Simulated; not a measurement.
Input and command of a calculation (plane waves; scalar-relativistic PAW potentials unless the input names others):

```yaml
crystal:
  lattice:
    - [-2.1125764131, 2.1125764131, 3.1838066723]
    - [2.1125764131, -2.1125764131, 3.1838066723]
    - [2.1125764131, 2.1125764131, -3.1838066723]
  atoms:
    - { symbol: Ru, position: [0.0, 0.0, 0.0] }
    - { symbol: S, position: [0.5, 0.5, 0.0] }
    - { symbol: S, position: [0.25, 0.75, 0.5] }
    - { symbol: S, position: [0.75, 0.25, 0.5] }
basis:
  ecutwfc: 420
kpoints:
  mp_grid: { grid: [16, 16, 16] }
hamiltonian:
  xc: pbe
scf:
  occupations: { method: gaussian, width: 0.1 }
  max_iter: 100
output:
  forces: true
  eigenvalues: true
  stress: true
relax:
  adjacent_minimum: "off"
  f_tol: 1.0e-09
  max_steps: 30
  cell: { stress_tol: 0.05 }
```

```bash
dft run input.yaml --threads 1 --pin off --max-ram 2560MiB --backend cpu --events-out ev --progress --plain --runs-dir out
```

Abridged log:
```
The last accepted step is kept in <dir> (removed where the run ends without a failure and the disk answers)
Pseudopotentials: kind: paw
Pseudopotential: Ru, paw, valence charge 16, recommended cutoff 420 eV (normal)
Pseudopotential: S, paw, valence charge 6, recommended cutoff 420 eV (normal)
Functional definition: PBE
Crystal: 4 atoms, lattice volume = 56.837 Å³
Basis set: ecut = 420 eV, 1103 PW (Γ), exchange–correlation on 60×60×60 points (8 copies of the dense FFT grid, shifted against one another)
Bands: 21, of which v1, the nominal top of the filled ones, is band 17 counted from 1 (16 counted from 0)
Symmetry: 16 space group operations
Space group: I4/mmm (ITA 139), of the structure as read, at distance tolerance 3.8e-5 Å
k-points: 349 of 4096
Initial density: superposition of atomic densities (neutral atoms: chi_scale 0, normalization atom), corrected by the library's trained network
Initial wavefunctions: pseudopotential atomic-orbital guess
Functional: x = pbe(κ = 0.804, μ = 0.21951497), c = pbe(β = 0.06672455)
SCF iter   1: F=—  HF=-8581.925349 eV  |F-HF|=—  |Δ(HF+E_count)|=         —  Δρ=7.89e-3  dr2=4.77e-2  ethr=1.77e-3  ⟨swp⟩=5.1  Hψ=34372  notcnv=0
SCF iter   2: F=—  HF=-8581.919576 eV  |F-HF|=—  |Δ(HF+E_count)|=   5.77e-3  Δρ=4.63e-3  dr2=1.80e-2  ethr=1.40e-4  ⟨swp⟩=1.0  Hψ=10122  notcnv=0
SCF iter   3: F=—  HF=-8581.915972 eV  |F-HF|=—  |Δ(HF+E_count)|=   3.60e-3  Δρ=5.28e-4  dr2=1.86e-4  ethr=5.28e-5  ⟨swp⟩=2.2  Hψ=11564  notcnv=0
SCF iter   4: F=—  HF=-8581.915964 eV  |F-HF|=—  |Δ(HF+E_count)|=   7.10e-6  Δρ=1.16e-4  dr2=6.66e-6  ethr=5.47e-7  ⟨swp⟩=2.0  Hψ=10634  notcnv=0
SCF iter   5: F=—  HF=-8581.915976 eV  |F-HF|=—  |Δ(HF+E_count)|=   1.12e-5  Δρ=3.86e-5  dr2=8.65e-7  ethr=1.96e-8  ⟨swp⟩=2.4  Hψ=11339  notcnv=0
SCF iter   6: F=-8581.915976 eV  HF=-8581.915976 eV  |F-HF|=1.53e-9  |Δ(HF+E_count)|=   1.46e-9  Δρ=8.27e-6  dr2=2.06e-8  ethr=2.94e-10  ⟨swp⟩=3.0  Hψ=28134  notcnv=0
SCF 1 converged in 6 iterations: F = -8581.915976 eV  dr2 = 2.06e-8
relax step   1: F+E_penalty+E_count = -8581.91597566 eV  Δ(F+E_penalty+E_count) = +0.000e0 eV  max|allowed force component| = 1.388e-17 eV/Å  Δτ_max = 0.0000 Å  P = +0.541 GPa  Ω = 56.837 Å³  (6 SCF iters, dr2 threshold 1.00e-7 eV, accepted)
Crystal: 4 atoms, lattice volume = 57.064 Å³
Basis set: ecut = 420 eV, 1119 PW (Γ), exchange–correlation on 60×60×60 points (8 copies of the dense FFT grid, shifted against one another)
Initial density: handed on by an earlier stage of this run
Initial wavefunctions: those handed on with the density
SCF iter   1: F=—  HF=-8581.919540 eV  |F-HF|=—  |Δ(HF+E_count)|=         —  Δρ=1.92e-3  dr2=2.22e-3  ethr=7.72e-6  ⟨swp⟩=2.0  Hψ=40665  notcnv=0
SCF iter   2: F=—  HF=-8581.919351 eV  |F-HF|=—  |Δ(HF+E_count)|=   1.88e-4  Δρ=1.00e-3  dr2=6.54e-4  ethr=6.54e-6  ⟨swp⟩=1.0  Hψ=7329  notcnv=0
   ...
SCF iter   1: F=—  HF=-8581.919685 eV  |F-HF|=—  |Δ(HF+E_count)|=         —  Δρ=3.04e-5  dr2=5.06e-8  ethr=5.86e-8  ⟨swp⟩=3.0  Hψ=56475  notcnv=0
SCF iter   2: F=—  HF=-8581.919700 eV  |F-HF|=—  |Δ(HF+E_count)|=   1.49e-5  Δρ=1.45e-5  dr2=9.47e-9  ethr=1.49e-10  ⟨swp⟩=2.7  Hψ=13576  notcnv=0
SCF iter   3: F=—  HF=-8581.919700 eV  |F-HF|=—  |Δ(HF+E_count)|=   1.91e-7  Δρ=2.02e-6  dr2=2.87e-10  ethr=2.78e-11  ⟨swp⟩=3.0  Hψ=13683  notcnv=0
SCF iter   4: F=-8581.919700 eV  HF=-8581.919700 eV  |F-HF|=1.82e-12  |Δ(HF+E_count)|=   3.67e-9  Δρ=1.48e-7  dr2=4.62e-12  ethr=1.00e-12  ⟨swp⟩=2.6  Hψ=11949  notcnv=0
SCF iter   5: F=-8581.919700 eV  HF=-8581.919700 eV  |F-HF|=1.82e-12  |Δ(HF+E_count)|=    0.00e0  Δρ=3.72e-8  dr2=5.24e-13  ethr=1.00e-12  ⟨swp⟩=1.0  Hψ=7329  notcnv=0
SCF iter   6: F=-8581.919700 eV  HF=-8581.919700 eV  |F-HF|=0.00e0  |Δ(HF+E_count)|=  1.82e-12  Δρ=8.27e-9  dr2=2.53e-14  ethr=1.00e-12  ⟨swp⟩=1.0  Hψ=7329  notcnv=0
SCF iter   7: F=-8581.919700 eV  HF=-8581.919700 eV  |F-HF|=0.00e0  |Δ(HF+E_count)|=    0.00e0  Δρ=1.27e-9  dr2=7.02e-16  ethr=1.00e-12  ⟨swp⟩=1.0  Hψ=7329  notcnv=0
SCF iter   8: F=-8581.919700 eV  HF=-8581.919700 eV  |F-HF|=3.64e-12  |Δ(HF+E_count)|=  1.82e-12  Δρ=3.52e-10  dr2=8.76e-17  ethr=1.00e-12  ⟨swp⟩=1.5  Hψ=16237  notcnv=0
SCF 5 converged in 8 iterations: F = -8581.919700 eV  dr2 = 8.76e-17
SCF converged after 8 iterations
Free energy (F): -8581.919700 eV
Harris-Foulkes:  -8581.919700 eV  (|F-HF|=3.64e-12)
Internal energy: -8581.906517 eV  (E = F + TS)
E sigma→0 (E₀):  -8581.913109 eV
Entropy (-TS):   -0.013184 eV (-3.296 meV/atom)
Fermi energy:    13.915487 eV
--- Forces (eV/Å), atoms counted from 1 ---
  atom   1  Ru     0.00000000     0.00000000     0.00000000
  atom   2  S      0.00000000     0.00000000     0.00000000
  atom   3  S      0.00000000     0.00000000     0.00000000
  atom   4  S      0.00000000     0.00000000     0.00000000
--- Stress (GPa, compression-positive) ---
       -0.030543       0.000000       0.000000
        0.000000      -0.030543       0.000000
        0.000000       0.000000      -0.001466
  P = ⅓ Tr σ = -0.0209 GPa (-0.209 kbar)
--- Relaxed structure (4 steps of the walk, 4 accepted, 1 SCFs on fresh bases) ---
  F+E_penalty+E_count = -8581.91970045 eV   max|allowed force component| = 6.939e-18 eV/Å   (the final SCF, on the basis selected at the relaxed cell)
  cell:  # Å, volume = 57.0826 Å³
    - [-2.10243887, 2.10243887, 3.22846937]
    - [2.10243887, -2.10243887, 3.22846937]
    - [2.10243887, 2.10243887, -3.22846937]
  atoms:
    - { symbol: Ru, position: [0.0, 0.0, 0.0] }
    - { symbol: S, position: [0.49999999, 0.49999999, 0.0] }
    - { symbol: S, position: [0.24999999, 0.75, 0.5] }
    - { symbol: S, position: [0.75, 0.24999999, 0.5] }
```

One setting here is needlessly strict: a force tolerance far tighter than needed, met here only because symmetry leaves no force on the atoms (relax.f_tol: 0.01 → 1e-09). It leaves the result as it was and can only cost iterations: the run converged in 32 SCF iterations over all its steps (reference: 32) with an energy at zero smearing within 0.01 meV/atom of the reference's, a relaxed volume of 14.27 Å³/atom, pressure -0.02 GPa, largest force 0.000 eV/Å, no gap on the mesh. A reference run from the same start on usual settings converged, and the end of its own relaxation has a relaxed volume of 14.27 Å³/atom, pressure -0.02 GPa, largest force 0.000 eV/Å, no gap on the mesh.

Time: 120 s on 1 thread of Arm Neoverse V1 (shared host), peak memory 0.59 GiB.